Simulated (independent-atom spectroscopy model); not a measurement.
## X-ray reflectivity of ZrN / Si

Calculated: specular X-ray reflectivity by Parratt recursion with Névot-Croce roughness and Henke factors; no beam divergence or background; θ is the grazing angle of incidence, not 2θ. Photon energy 6930.3 eV; layers from the top.

| layer | density (g/cm³) | thickness (nm) | roughness of its top (nm) |
| --- | --- | --- | --- |
| ZrN | 6.87 | 4.83 | 0.6 |
| Si | 2.33 | substrate | 0.2 |

```csv
θ (°),log₁₀ R
0.1,-0.02
0.15,-0.02
0.2,-0.04
0.25,-0.07
0.3,-0.31
0.35,-0.47
0.4,-0.62
0.45,-0.77
0.5,-0.92
0.55,-1.07
0.6,-1.23
0.65,-1.39
0.7,-1.56
0.75,-1.75
0.8,-1.95
0.85,-2.17
0.9,-2.41
0.95,-2.69
1,-3.03
1.05,-3.46
1.1,-4.08
1.15,-4.68
1.2,-4.18
1.25,-3.80
1.3,-3.59
1.35,-3.47
1.4,-3.40
1.45,-3.38
1.5,-3.38
1.55,-3.40
1.6,-3.45
1.65,-3.51
1.7,-3.60
1.75,-3.70
1.8,-3.83
1.85,-3.97
1.9,-4.14
1.95,-4.34
2,-4.57
2.05,-4.84
2.1,-5.10
2.15,-5.26
2.2,-5.23
2.25,-5.10
2.3,-4.96
2.35,-4.86
2.4,-4.79
2.45,-4.74
2.5,-4.73
2.55,-4.73
2.6,-4.75
2.65,-4.78
2.7,-4.83
2.75,-4.89
2.8,-4.96
2.85,-5.04
2.9,-5.13
2.95,-5.22
3,-5.31
3.05,-5.39
```

The reflectivity stays below one half from 0.3° on. Away from its ends the grid shows 2 minima deeper than 0.02 in log₁₀ R, and log₁₀ R is -5.4 at 3.05°.
